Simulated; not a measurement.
The relaxed structure here is a generated cell of Ir: the first start was made by placing the elements on the sites of a structure type, and the end was not matched to a known phase here, so it may be hypothetical. Known forms of Ir include space group No. 225.

The end point of a relaxation of Ir. Space group Cmcm (No. 63). All values below come from PBEsol (plane waves to 420 eV, PAW, scalar-relativistic).

```cif
data_Ir4
_chemical_formula_sum 'Ir4'
_space_group_name_H-M_alt 'P 1'
_space_group_IT_number 1
_cell_length_a 3.67052
_cell_length_b 3.67052
_cell_length_c 6.78759
_cell_angle_alpha 90.000
_cell_angle_beta 90.000
_cell_angle_gamma 137.493
loop_
_space_group_symop_operation_xyz
  'x, y, z'
loop_
_atom_site_label
_atom_site_type_symbol
_atom_site_fract_x
_atom_site_fract_y
_atom_site_fract_z
_atom_site_occupancy
Ir1 Ir 0.00000 0.00000 0.50000 1
Ir2 Ir 0.00000 0.00000 0.00000 1
Ir3 Ir 0.70877 0.29123 0.25000 1
Ir4 Ir 0.29123 0.70877 0.75000 1
```

- Volume per atom = 15.45 Å³
- Density = 20.66 g/cm³
- Band gap = no gap (metallic)
- Density of states at the Fermi level = about 1.4 states/eV/atom (0.05 eV Fermi–Dirac broadening, 19×19×7 k-mesh)
- Shortest distances = Ir–Ir 2.59 Å
- k-mesh = 19×19×7

Band energies at high-symmetry points (eV from the Fermi level; labels of this space group; no spin-orbit coupling), from −5 eV up to 1.0 eV:

| point | energies |
|---|---|
| Γ | -4.54 -4.50 -3.91 -3.23 -3.05 -3.00 -2.07 -1.40 -0.98 -0.94 -0.92 -0.62 -0.45 |
| Y | -4.49 -3.95 -3.38 -3.10 -3.07 -2.64 -2.43 -1.89 -1.29 -1.15 -1.05 -0.85 -0.66 -0.54 -0.52 -0.29 -0.07 |
| C0 | -4.75 -4.30 -3.53 -3.45 -2.33 -1.99 -1.49 -0.78 -0.61 -0.50 -0.08 0.24 |
| Σ0 | -4.75 -4.30 -3.53 -3.45 -2.33 -1.99 -1.49 -0.78 -0.61 -0.50 -0.08 0.24 |
| Z | -3.28 -3.28 -2.89 -2.89 -1.92 -1.92 -0.23 -0.23 0.60 0.60 0.60 0.60 |
| A0 | -4.96 -4.96 -4.53 -4.53 -3.15 -3.15 -2.87 -2.87 -1.70 -1.70 -0.63 -0.63 -0.08 -0.08 |
| E0 | -4.96 -4.96 -4.53 -4.53 -3.15 -3.15 -2.87 -2.87 -1.70 -1.70 -0.63 -0.63 -0.08 -0.08 |
| T | -4.82 -4.82 -3.56 -3.56 -2.98 -2.98 -2.62 -2.62 -2.58 -2.58 -0.99 -0.99 -0.94 -0.94 -0.07 -0.07 0.35 0.35 |

No spin polarisation in the result.

The run could not lose the symmetry of its start: the end is stationary, and may be a saddle point rather than a minimum.

It was reached from a disturbed copy of a I4₁/amd (No. 141) cell (AFLOW prototype A_tI4_141_a (A5, as in Sn)), against which it lies -0.14 eV/atom.
